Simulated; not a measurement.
CsGeI₃:
```
CsGeI3
1.0
    4.25249     2.45517     3.62000
   -4.25249     2.45517     3.62000
    0.00000    -4.91035     3.62000
I Cs Ge
3 1 1
Direct
  0.50516   0.99823   0.50516
  0.50516   0.50516   0.99823
  0.99823   0.50516   0.50516
  0.01200   0.01200   0.01200
  0.54150   0.54150   0.54150
```

Relaxed with PBE.

Q: Which orbitals make up the states near the band edges in plane-wave PAW PBE?

A: Top 1 eV of the valence band: I 5p 73 %, Ge 4s 15 %, Ge 4p 10 %. Bottom 1 eV of the conduction band: Ge 4p 68 %, I 5p 19 %, outside the projected shells 5 %. Projections are on Löwdin-orthogonalised atomic valence shells; empty p or d shells of many metals are not among them.

Q: Tabulate the density of states.

A: States/eV per cell of 5 atoms, in 0.25 eV bins, energy from the valence-band maximum.

| E (eV) | total | I 5p | Ge 4p | Ge 4s |
|---|---|---|---|---|
| -7.86 | 1.98 | 0.47 | 0.02 | 1.26 |
| -7.61 | 2.51 | 0.53 | 0.02 | 1.66 |
| -7.36 | 1.97 | 0.35 | 0.02 | 1.35 |
| -7.11 | 0.63 | 0.09 | 0.01 | 0.45 |
| -6.86 | 0.03 | 0.00 | 0.00 | 0.02 |
| -6.61 | 0.00 | 0.00 | 0.00 | 0.00 |
| -6.36 | 0.00 | 0.00 | 0.00 | 0.00 |
| -6.11 | 0.00 | 0.00 | 0.00 | 0.00 |
| -5.86 | 0.00 | 0.00 | 0.00 | 0.00 |
| -5.61 | 0.00 | 0.00 | 0.00 | 0.00 |
| -5.36 | 0.00 | 0.00 | 0.00 | 0.00 |
| -5.11 | 0.00 | 0.00 | 0.00 | 0.00 |
| -4.86 | 0.00 | 0.00 | 0.00 | 0.00 |
| -4.61 | 0.00 | 0.00 | 0.00 | 0.00 |
| -4.36 | 0.00 | 0.00 | 0.00 | 0.00 |
| -4.11 | 0.00 | 0.00 | 0.00 | 0.00 |
| -3.86 | 3.37 | 2.21 | 1.11 | 0.01 |
| -3.61 | 4.29 | 2.83 | 1.37 | 0.02 |
| -3.36 | 2.49 | 1.67 | 0.72 | 0.03 |
| -3.11 | 2.49 | 1.72 | 0.63 | 0.05 |
| -2.86 | 4.16 | 3.10 | 0.71 | 0.08 |
| -2.61 | 6.05 | 4.94 | 0.55 | 0.09 |
| -2.36 | 3.30 | 2.95 | 0.20 | 0.01 |
| -2.11 | 6.66 | 6.21 | 0.26 | 0.03 |
| -1.86 | 6.67 | 6.46 | 0.07 | 0.02 |
| -1.61 | 10.03 | 9.49 | 0.26 | 0.11 |
| -1.36 | 10.55 | 10.07 | 0.22 | 0.10 |
| -1.11 | 7.57 | 6.90 | 0.27 | 0.29 |
| -0.86 | 2.93 | 2.29 | 0.24 | 0.35 |
| -0.61 | 1.22 | 0.79 | 0.15 | 0.25 |
| -0.36 | 0.24 | 0.14 | 0.03 | 0.06 |
| -0.11 | 0.00 | 0.00 | 0.00 | 0.00 |
| 0.14 | 0.00 | 0.00 | 0.00 | 0.00 |
| 0.39 | 0.00 | 0.00 | 0.00 | 0.00 |
| 0.64 | 0.00 | 0.00 | 0.00 | 0.00 |
| 0.89 | 0.00 | 0.00 | 0.00 | 0.00 |
| 1.14 | 0.05 | 0.01 | 0.03 | 0.00 |
| 1.39 | 0.52 | 0.09 | 0.35 | 0.02 |
| 1.64 | 2.04 | 0.39 | 1.39 | 0.04 |
| 1.89 | 2.66 | 0.52 | 1.81 | 0.04 |
| 2.14 | 1.52 | 0.34 | 1.00 | 0.03 |
| 2.39 | 1.50 | 0.36 | 0.95 | 0.03 |
| 2.64 | 1.72 | 0.46 | 1.06 | 0.03 |
| 2.89 | 1.93 | 0.52 | 1.15 | 0.03 |
| 3.14 | 1.61 | 0.41 | 0.86 | 0.02 |
| 3.39 | 1.63 | 0.40 | 0.77 | 0.02 |
| 3.64 | 2.03 | 0.52 | 0.94 | 0.02 |
| 3.89 | 3.12 | 0.75 | 1.29 | 0.01 |
| 4.14 | 4.19 | 0.79 | 1.27 | 0.01 |
| 4.39 | 5.30 | 0.74 | 1.02 | 0.00 |
| 4.64 | 5.30 | 0.38 | 0.30 | 0.00 |
| 4.89 | 6.90 | 0.19 | 0.21 | 0.01 |
| 5.14 | 8.62 | 0.18 | 0.24 | 0.01 |
| 5.39 | 6.94 | 0.14 | 0.17 | 0.00 |
| 5.64 | 3.86 | 0.06 | 0.07 | 0.00 |
| 5.89 | 7.32 | 0.10 | 0.06 | 0.00 |

Space group R3m. The workflow started from an entry of the Crystallography Open Database (COD, 293 K). Whether it is the stable phase at ambient conditions was not checked. Symmetry was held in the PBE relaxation; whether a distortion lowers the energy is not shown. Spin–orbit coupling is left out wherever it is not named.

Potentials: the later of the program's two PAW sets.
